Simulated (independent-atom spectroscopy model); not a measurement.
X-ray reflectivity of IrO₂ / Ta / Si

Calculated: specular X-ray reflectivity by Parratt recursion with Névot-Croce roughness and Henke factors; no beam divergence or background; θ is the grazing angle of incidence, not 2θ. Photon energy 17479.3 eV; layers from the top.

```
layer  density (g/cm³)  thickness (nm)  roughness of its top (nm)
 IrO₂            11.47            20.9                        0.2
   Ta            15.03            25.4                       0.56
   Si             2.33       substrate                       0.85
```

(θ (°), log₁₀ R): (0.060, -0.02), (0.070, -0.03), (0.080, -0.03), (0.090, -0.04), (0.100, -0.04), (0.110, -0.05), (0.120, -0.05), (0.130, -0.06), (0.140, -0.07), (0.150, -0.08), (0.160, -0.09), (0.170, -0.11), (0.180, -0.14), (0.190, -0.18), (0.200, -0.26), (0.210, -0.51), (0.220, -0.77), (0.230, -0.63), (0.240, -0.96), (0.250, -1.37), (0.260, -1.47), (0.270, -1.18), (0.280, -1.39), (0.290, -1.34), (0.300, -1.45), (0.310, -2.11), (0.320, -1.90), (0.330, -1.78), (0.340, -2.07), (0.350, -1.84), (0.360, -1.69), (0.370, -1.96), (0.380, -2.48), (0.390, -2.23), (0.400, -2.23), (0.410, -2.67), (0.420, -2.40), (0.430, -2.10), (0.440, -2.19), (0.450, -2.58)

The reflectivity stays below one half from 0.21° on. Away from its ends the grid shows 7 minima deeper than 0.02 in log₁₀ R, and log₁₀ R is -2.6 at 0.45°.
